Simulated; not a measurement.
CsI (rock salt)

```
CELL_PARAMETERS angstrom
      0.00000     3.81882     3.81882
      3.81882     0.00000     3.81882
      3.81882     3.81882     0.00000
ATOMIC_POSITIONS crystal
  Cs 0.00000 0.00000 0.00000
  I  0.50000 0.50000 0.50000
```

The slice is a {100} plane (indices of the conventional cell) through the point (0.500, 0.500, 0.500) (fractional), spanned by u = [100] and v = [0 1 -1] in vectors of this cell: u (5.40 Å) and v (5.40 Å, at 90° to u). It covers one period; positions are fractions (u, v).

Level of theory: PBEsol (plane waves to 420 eV, PAW, scalar-relativistic). k mesh 8×8×8. These are valence fields of a PAW run, semicore shells included where kept as valence: close to a nucleus they are smooth pseudo fields. CsI was relaxed with its symmetry unable to fall. Spin-orbit coupling is left out, though I is heavy. This structure of CsI comes from the Materials Project and wasn't matched to a measured cell, so whether it has been observed is unchecked; the measured ambient cells at hand have space group No. 221.

Predict the map of the electron localisation function (ELF) on the slice.


| v \ u | 0.00 | 0.08 | 0.17 | 0.25 | 0.33 | 0.42 | 0.50 | 0.58 | 0.67 | 0.75 | 0.83 | 0.92 |
|---|---|---|---|---|---|---|---|---|---|---|---|---|
| 0.88 | 0.52 | 0.61 | 0.72 | 0.72 | 0.20 | 0.02 | 0.02 | 0.02 | 0.20 | 0.72 | 0.72 | 0.61 |
| 0.75 | 0.79 | 0.77 | 0.54 | 0.09 | 0.13 | 0.57 | 0.73 | 0.57 | 0.13 | 0.09 | 0.54 | 0.77 |
| 0.62 | 0.32 | 0.14 | 0.04 | 0.33 | 0.86 | 0.87 | 0.80 | 0.87 | 0.86 | 0.33 | 0.04 | 0.14 |
| 0.50 | 0.01 | 0.01 | 0.08 | 0.73 | 0.89 | x | x | x | 0.89 | 0.73 | 0.08 | 0.01 |
| 0.38 | 0.32 | 0.14 | 0.04 | 0.33 | 0.86 | 0.87 | 0.80 | 0.87 | 0.86 | 0.33 | 0.04 | 0.14 |
| 0.25 | 0.79 | 0.77 | 0.54 | 0.09 | 0.13 | 0.57 | 0.73 | 0.57 | 0.13 | 0.09 | 0.54 | 0.77 |
| 0.12 | 0.52 | 0.61 | 0.72 | 0.72 | 0.20 | 0.02 | 0.02 | 0.02 | 0.20 | 0.72 | 0.72 | 0.61 |
| 0.00 | x | x | 0.64 | 0.79 | 0.59 | 0.09 | 0.01 | 0.09 | 0.59 | 0.79 | 0.64 | x |

Values: electron localisation function (ELF). Points within 0.5 Å of a nucleus are blanked (x), as the pseudised field means little there.
